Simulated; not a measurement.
## MoSi2-type AcAl2

Level of theory: DFT, PBE, scalar-relativistic, no spin polarisation; plane waves to 600 eV with PAW datasets, 14×14×14 k-mesh, Gaussian smearing of 0.05 eV. The datasets are the program's generated set soft_2.

```
Ac Al
1.0
    -1.80728    1.80728    5.94187
     1.80728   -1.80728    5.94187
     1.80728    1.80728   -5.94187
Ac Al
1 2
Direct
  0.00000 0.00000 0.00000
  0.30064 0.30064 0.00000
  0.69936 0.69936 0.00000
```

This is a trial structure made by placing the elements on a prototype's sites, so it needn't be the stable form.

The geometry was relaxed with PBE and stays fixed; the gap of the first row includes a band path, the others are on their meshes. A negative pressure means that the level wants a smaller cell.

```csv
level,k-mesh,gap (eV),P (GPa),f electrons (Löwdin),rough cost (core-min)
PBE,14×14×14,metal,0.0,0.43,–
```

Task: Give the gap and the pressure for LDA (14×14×14).

Result: Gap zero (metallic), pressure -3.1 GPa; cost roughly 80 core-seconds.

Task: Give the gap and the pressure for PBEsol (14×14×14).

Result: Gap zero (metallic), pressure -1.9 GPa; cost about 80 core-seconds.

Task: Give the gap and the pressure for r²SCAN (14×14×14).

Result: Gap zero (metallic), pressure -0.3 GPa; cost about 2.2 core-minutes.

**Reading the ladder.**

To first order a pressure P at this geometry moves the equilibrium volume by ΔV/V ≈ P/B0, with B0 = 51 GPa from PBE's equation of state: r²SCAN −0.32/51.3 = −0.6 %, about 25.7 Å³/atom; PBEsol −1.89/51.3 = −3.7 %, about 24.9 Å³/atom; LDA −3.07/51.3 = −6.0 %, about 24.3 Å³/atom (from 25.88). These are estimates, not relaxations.

The pressures rise from LDA over PBEsol to PBE. The gradient terms favour an uneven density and so weaken the binding; PBEsol's are smaller than PBE's, and LDA has none.

No row holds spin–orbit coupling, which matters for elements this heavy.

Pressures are a third of the stress tensor's trace; costs are rough, on shared cores.
